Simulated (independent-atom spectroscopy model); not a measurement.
## Neutron scattering length density of Sr₃MgIrO₆

Material: Sr₃MgIrO₆, density 6.39 g/cm³ (from a DFT-relaxed cell). Calculated from tabulated bound coherent scattering lengths (real part) and cross sections, with absorption scaled as 1/v; nuclear scattering only. The compound holds a resonant absorber, so the scattering length and the 1/v rule are uncertain.

Wavelength 4.75 Å.

| Quantity | Value |
| --- | --- |
| Scattering length density | 4.81 × 10⁻⁶ Å⁻² |
| Absorption coefficient | 7.58 cm⁻¹ |
| Incoherent coefficient | 0.00174 cm⁻¹ |
| N × coherent cross section (no crystal structure) | 0.413 cm⁻¹ |
| 1/e length, absorption and incoherent | 1.32 mm |
| X-ray scattering length density at Cu Kα (rₑNΣf₁, Henke) | 46.4 × 10⁻⁶ Å⁻² |
